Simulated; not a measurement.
The relaxed structure here is a generated cell of InAs: the first start was made by placing the elements on the sites of a structure type, and the end was not matched to a known phase here, so it may be hypothetical. Known forms of InAs include space group No. 216.

A relaxed structure of InAs. Calculation: PBEsol (plane waves to 420 eV, PAW, scalar-relativistic).

```
CELL_PARAMETERS angstrom
      3.96172     0.00000     0.00000
      0.00000     3.96172     0.00000
      0.00000     0.00000     7.25462
ATOMIC_POSITIONS crystal
  In 0.00000 0.50000 0.00000
  In 0.50000 0.00000 0.50000
  As 0.00000 0.00000 0.25000
  As 0.00000 0.00000 0.75000
```

Problem. Find the space group and the Wyckoff positions (tolerance 0.01 Å).

Solution. Space group P4₂/mmc (No. 131); a = 3.962 Å, b = 3.962 Å, c = 7.255 Å, α = 90.00°, β = 90.00°, γ = 90.00°

```
atom  site  symmetry       x       y       z
----  ----  --------  ------  ------  ------
In      2c      mmm.  0.0000  0.5000  0.0000
As      2e      -4m2  0.0000  0.0000  0.2500
```

Problem. Give the shortest distances between elements (the closest pairs, up to four, under 3.6 Å).

Solution. As–In 2.69 Å.

| Item | Result |
|---|---|
| Volume per atom | 28.47 Å³ |
| Density | 5.53 g/cm³ |
| Band gap | no gap (metallic) |
| Density of states at the Fermi level | about 0.58 states/eV/atom (0.05 eV Fermi–Dirac broadening, 12×12×7 k-mesh) |

No spin polarisation in the result.

The run could not lose the symmetry of its start, so the end can be a saddle point.

All atoms sit on sites fixed by symmetry, so only the cell could relax.
